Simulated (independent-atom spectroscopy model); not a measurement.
LiO: neutron scattering length density

Material: LiO, density 2.33 g/cm³ (from a cell in the Crystallography Open Database). Computed from tabulated neutron scattering lengths and cross sections; absorption goes as the wavelength, and magnetic scattering is left out.

Input settings:

```yaml
task: "neutron"
elements: ["Li", "O"]
counts: [1, 1]
density: 2.33   # g/cm^3
wavelength: 1.798   # A
hydrogen: "none present"
```

Wavelength 1.798 Å.

* Scattering length density: 2.39 × 10⁻⁶ Å⁻²
* Critical q: 0.0110 Å⁻¹
* Absorption coefficient: 4.31 cm⁻¹
* Incoherent coefficient: 0.0563 cm⁻¹
* N × coherent cross section (no crystal structure): 0.287 cm⁻¹
* 1/e length, absorption and incoherent: 2.29 mm
* X-ray scattering length density at Cu Kα (rₑNΣf₁, Henke): 19.1 × 10⁻⁶ Å⁻²
